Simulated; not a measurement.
InAg₂ (cubic Laves (MgCu2 type), Fd-3m) at seven volumes, DFT-PBEsol with PAW potentials, scaled uniformly. One row is withheld.

| V (Å³/atom) | P (GPa) |
|---|---|
| 17.663 | 10.17 |
| 18.245 | 6.10 |
| 18.827 | 2.76 |
| 19.410 | 0.00 |
| 19.992 | -2.28 |
| 20.574 | -4.14 |
| 21.157 | ? |

**Question.** Fit the shown pressures and predict the withheld one.

**Answer.** Third-order Birch–Murnaghan: P = (3/2)B₀(x^(7/2) − x^(5/2))[1 + (3/4)(B′ − 4)(x − 1)] with x = (V₀/V)^(2/3). Least squares on the six rows gives V₀ = 19.409 Å³/atom, B₀ = 83.34 GPa, B′ = 5.48. At V = 21.157, x = 0.9441 and P = -5.67 GPa. The run itself gave -5.66 GPa.

A made-up cell: these elements were put on the sites of a structure type; neither database checked (COD, Materials Project) lists it. Whether it is the stable phase at ambient conditions was not checked. The PBEsol relaxation kept the symmetry of its start. At this level the phase is dynamically unstable (imaginary phonons). No spin polarisation was allowed.

Potentials: the earlier of the program's two PAW sets. The files were generated under PBE; for other functionals the program regenerates the frozen cores, and for LDA and PBEsol the local potential too.
